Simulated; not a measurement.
A comparison from first-principles data. For a tunnel junction or a leaky gate film, the slowest evanescent state at the electrodes' Fermi level sets the resistance.

sapphire serves as the reference. The Fermi level is put at mid-gap. Of the planes computed for each crystal, the one with the slowest decay is listed. Wanted: the thickness for 6 decades of attenuation, and how many decades a 2.0 nm film gains over the reference.

Computed with a plane-wave PAW program, with an older set of its potentials. plane, in the cell as filed, gap, decay constant k, slowest state: r²SCAN, complex band structure, on cells taken as filed or relaxed beforehand.

Not checked to be the ambient phase: CaClF (P4/nmm, tP6); BaBrF (P4/nmm, tP6); BaHCl (P4/nmm, tP6); LaSF (P4/nmm, tP6). Cells under pressure at the level used (negative: too large): sapphire −7 GPa. Spin–orbit coupling is left out unless named; no shift is given for BaBrF (P4/nmm, tP6), BaHCl (P4/nmm, tP6), LaSF (P4/nmm, tP6).

Definitions used: decades per nm = 2k × 10 Å/ln 10 = 8.686 k; thickness = 6/(decades per nm); extra decades of a 2.0 nm film = 2.0 × (row − reference).

```tsv
crystal	plane, in the cell as filed	gap on the mesh (eV)	k at mid-gap (1/Å)	planes computed	slowest state	decades per nm	thickness (nm)	decades beyond the reference
sapphire (α-Al2O3), reference	(100)	6.76	0.394	1	at Γ	3.422	1.75	0.0
CaClF (P4/nmm, tP6)	(100)	6.27	0.436	4	at Γ	3.787	1.58	0.7
BaBrF (P4/nmm, tP6)	(110)	5.39	0.350	3	at Γ	3.040	1.97	−0.8
BaHCl (P4/nmm, tP6)	(001)	3.82	0.390	3	at Γ	2.202	2.72	−2.4
LaSF (P4/nmm, tP6)	(110)	1.86	0.210	4	at Γ	1.824	3.29	−3.2
```

Question: Check the column «decades per nm» against the rules: one row is wrong, and what depends on it inherits the slip. Find and correct it.

Answer: The row of BaHCl (P4/nmm, tP6) shows 2.202. From its own inputs, decades per nm: 8.686 × 0.390 = 3.388. Carried on: thickness: 6/3.388 = 1.77 nm; decades beyond the reference: 2.0 × (3.388 − 3.422) = −0.1. The other rows agree with the rules.

With the correction: By decades per nm (highest first): CaClF (P4/nmm, tP6) (3.787 ± 0.23), sapphire (3.422 ± 0.21) ≈ BaHCl (P4/nmm, tP6) (3.388 ± 0.20), BaBrF (P4/nmm, tP6) (3.040 ± 0.18), LaSF (P4/nmm, tP6) (1.824 ± 0.11). The ± follows from allowances picked for this note (decay constant k 6 %), carried to first order and added in quadrature; ≈ joins neighbours closer than their two ± added in quadrature. 1 of the 4 others clearly beat the reference on this figure.

The gaps are the functional's own, as a rule smaller than measured ones, and k shrinks with them; planes not computed could decay more slowly; interface matching and symmetry filtering by the electrodes are not included. Where several phases of a formula are at hand, those over 0.1 eV/atom above the lowest were not drawn (by r²SCAN where it compared them, else by the largest value; a layered or molecular lowest phase counts only with a dispersion term); other phases could lie lower still. Crystals of Pb, Bi, Tl or Hg, those whose gap spin–orbit coupling moves by over 0.3 eV, and those of Te, I or Sb with no such test at hand were not drawn. The rows are a sample and no shortlist: familiar crystals first, some related and some not, whatever their agreement with measurement; tables with many equal figures were not kept. Limits of the draw: gap over 1 eV, no layered crystals, primitive or conventional cells alone; no unfamiliar magnets, and cubic perovskites only if shown or known to be stable. As a rule kept out of such tables: 4f compounds, open-shell compounds run without a Hubbard term, cells found unstable in the tests at hand, cells close to a higher symmetry, and runs set to a pressure or over 12 % in volume from the crystal's fullest run.
